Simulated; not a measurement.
Input file for the unnamed code:

Unnamed-code input:
```yaml
crystal:
  lattice:
    - [0.0, 2.23404, 2.23404]
    - [2.23404, 0.0, 2.23404]
    - [2.23404, 2.23404, 0.0]
  atoms:
    - { symbol: Pt, position: [0.0, 0.0, 0.0] }
    - { symbol: C, position: [0.5, 0.5, 0.5] }
kpoints:
  mp_grid: { grid: [9, 9, 9] }
hamiltonian:
  xc: r2scan
  pseudopotentials: { paw: { folder: ./paw }, kind: paw }
scf:
  occupations: { method: gaussian, width: 0.05 }
relax:
  f_tol: 0.02
  max_steps: 150
  cell: {}
output: { eigenvalues: true }
```

Output (shortened):

```
Relaxation: its limit of steps is 150 (relax.max_steps)
Pseudopotentials: kind: paw
Pseudopotential: Pt, paw, valence charge 18
Pseudopotential: C, paw, valence charge 4
Functional definition: r2SCAN
Crystal: 2 atoms, lattice volume = 22.300 Å³
Basis set: ecut = 500 eV, 537 PW (Γ), exchange–correlation on 96×96×96 points (64 copies of the dense FFT grid, shifted against one another)
Bands: 15, of which v1, the nominal top of the filled ones, is band 11 counted from 1 (10 counted from 0)
Symmetry: 48 space group operations
Space group: Fm-3m (ITA 225), of the structure as read, at distance tolerance 2.8e-5 Å
k-points: 35 of 729
PAW frozen core: Pt, regenerated for the run's functional
PAW frozen core: C, regenerated for the run's functional
Initial density: superposition of atomic densities (chi_scale 0.1, normalization cell, long waves kept (reshape's long-wave potential 0.00 eV rms))
Initial wavefunctions: pseudopotential atomic-orbital guess
Eigensolver: davidson
Functional: x = r2scan, c = r2scan; τ floored in thin density (d = 2e-4 eV/Å³)
all-band conjugate gradients solve this SCF's bands
SCF 1 converged in 7 iterations: F = -12787.004548 eV  dr2 = 2.57e-9
relax step   1: F+E_penalty+E_count = -12787.00454836 eV  Δ(F+E_penalty+E_count) = +0.000e0 eV  max|allowed force component| = 0.0 eV/Å  Δτ_max = 0.0000 Å  P = -3.853 GPa  Ω = 22.300 Å³  (7 SCF iters, dr2 threshold 1.00e-7 eV, accepted)
density extrapolation: transplant  |δρ|_rms = 7.334e-2 e/Å³  SAD shift = 2.546e-2 e/Å³
Crystal: 2 atoms, lattice volume = 21.886 Å³
Initial density: handed on by an earlier stage of this run
Initial wavefunctions: those handed on with the density
SCF 2 converged in 6 iterations: F = -12787.008340 eV  dr2 = 4.04e-8
relax step   2: F+E_penalty+E_count = -12787.00833965 eV  Δ(F+E_penalty+E_count) = -3.791e-3 eV  max|allowed force component| = 0.0 eV/Å  Δτ_max = 0.0000 Å  P = +1.130 GPa  Ω = 21.886 Å³  energy of the carried Pulay correction = +1.745e-4 eV  (6 SCF iters, …
density extrapolation: transplant  |δρ|_rms = 7.462e-2 e/Å³  SAD shift = 5.756e-3 e/Å³
Crystal: 2 atoms, lattice volume = 21.979 Å³
SCF 3 converged in 6 iterations: F = -12787.008617 eV  dr2 = 4.84e-9
relax step   3: F+E_penalty+E_count = -12787.00861734 eV  Δ(F+E_penalty+E_count) = -2.777e-4 eV  max|allowed force component| = 0.0 eV/Å  Δτ_max = 0.0000 Å  P = -0.026 GPa  Ω = 21.979 Å³  energy of the carried Pulay correction = +1.352e-4 eV  (6 SCF iters, …
Crystal: 2 atoms, lattice volume = 21.979 Å³
Initial wavefunctions: pseudopotential atomic-orbital guess (no wavefunctions were taken with the density)
SCF 4 converged in 5 iterations: F = -12787.008493 eV  dr2 = 2.07e-12
relax step   4: F+E_penalty+E_count = -12787.00849285 eV  Δ(F+E_penalty+E_count) = +1.245e-4 eV  max|allowed force component| = 0.0 eV/Å  Δτ_max = 0.0000 Å  P = -0.025 GPa  Ω = 21.979 Å³  stress off target by 2.47e-2 GPa  SCF on the basis re-selected at this …
SCF converged after 5 iterations
Stability not checked: this state was not tested for a lower state beside it, because too few of the mixer's solves of this state at the end of the SCF gave a …
Free energy (F): -12787.008493 eV
Harris-Foulkes:  -12787.008493 eV  (|F-HF|=1.82e-12)
Internal energy: -12787.006027 eV  (E = F + TS)
E sigma→0 (E₀):  -12787.007260 eV
Entropy (-TS):   -0.002465 eV (-1.233 meV/atom)
Fermi energy:    19.728705 eV
--- Per-component energies (eV) ---
  E_band       = -176.623802
  E_kinetic    = 680.051547
  E_local      = -1673.824374  (includes V_loc(G=0)·N_el)
  E_nonlocal   = 228.991998
  E_hartree    = 632.475130
  E_xc         = -265.466342
  E_vxc        = -361.414672  (∫ρ·V_xc dr)
  E_paw        = -9610.789986  (= ΣΔE_a)
  E_vpaw       = -338.158476  (= ΣTr[D̂ρ^β])
  E_aug_tail   = 0.000816  (compensation charges beyond the density's cutoff)
  E_vtau       = 22.779127  (kinetic-family band-sum trace: ∫τ·v_τ [+ j·A + Jᵃ·Aᵃ] dr)
  E_ewald      = -2778.188426
  E_core_change = -0.256391  (= ΣΔE_core)
  E_smearing   = -0.002465  (= −TS)
  E_closure    =  0.000000  (closes the sum)
  Σ components = -12787.008493   (vs F -12787.008493, Δ=0.00e0)
--- Forces (eV/Å), atoms counted from 1 ---
  atom   1  Pt     0.00000000     0.00000000     0.00000000
  atom   2  C      0.00000000     0.00000000     0.00000000
  max |Σ_I F_I| component: 0.0 eV/Å
--- Stress (GPa, compression-positive) ---
       -0.024716       0.000000       0.000000
        0.000000      -0.024716       0.000000
        0.000000       0.000000      -0.024716
  P = ⅓ Tr σ = -0.0247 GPa (-0.247 kbar)
  The stress holds the Pulay correction. Without it, at fixed plane waves, as pw.x and ABINIT print it: P = -0.0945 GPa
  The stress includes an estimate of the error left by incomplete SCF convergence (largest component  0.0000 GPa …
--- Band table (eV; the first three rows and the last of 35) ---
  k-point 0: bands = ["-81.7133", "-35.2146", "-35.2146", "-35.2146", "4.1109", "15.1198", "15.1198", "15.1198", "16.0134", "16.0134", "19.4909", "19.4909", "19.4909", "26.2694", "32.8525"]
  k-point 1: bands = ["-81.7127", "-35.2299", "-35.2166", "-35.2166", "4.4014", "14.7586", "15.0207", "15.0207", "15.6158", "15.6158", "19.1148", "20.4388", "20.4388", "26.9774", "33.0533"]
  k-point 2: bands = ["-81.7111", "-35.2684", "-35.2217", "-35.2217", "5.2333", "13.6923", "14.0781", "14.0781", "15.9711", "15.9711", "18.6243", "22.2621", "22.2621", "28.2177", "32.4019"]
  k-point 34: bands = ["-81.7061", "-35.3065", "-35.2910", "-35.2604", "7.1212", "12.8536", "13.4315", "13.6770", "17.4452", "18.0313", "18.7410", "19.9970", "21.1642", "29.2432", "32.0126"]
  band table: 15 of 15 bands, residual norms ≤ 1.0e-3 eV
--- Relaxed structure (3 steps of the walk, 3 accepted, 1 SCFs on fresh bases) ---
  F+E_penalty+E_count = -12787.00849285 eV   max|allowed force component| = 0.0 eV/Å   (the final SCF, on the basis selected at the relaxed cell)
to start a new deck from the relaxed geometry:
  cell:  # Å, volume = 21.9787 Å³
    - [0.0, 2.2232605174471973, 2.2232605174471973]
    - [2.2232605174471973, 0.0, 2.2232605174471973]
    - [2.2232605174471973, 2.2232605174471973, 0.0]
  atoms:
    - { symbol: Pt, position: [0.0, 0.0, 0.0] }
    - { symbol: C, position: [0.5, 0.5, 0.5] }
```

Cost: around 7 core-seconds (rough) on shared cores.

The start of the workflow was typed in or built on a structure type; neither database checked (COD, Materials Project) lists it. Whether it is the stable phase at ambient conditions was not checked. The cell was relaxed with r²SCAN under the symmetry of its start; whether a distortion lowers the energy is not shown. The run is not spin-polarised. Its formation energy is positive at this level, so the cell may be metastable or incomplete. Scalar-relativistic: spin–orbit coupling is off unless named, which matters more the heavier the elements.

Potentials: the earlier of the program's two PAW sets. The files were generated under PBE; for other functionals the program regenerates the frozen cores, and for LDA and PBEsol the local potential too.

The unnamed code is a plane-wave DFT program.
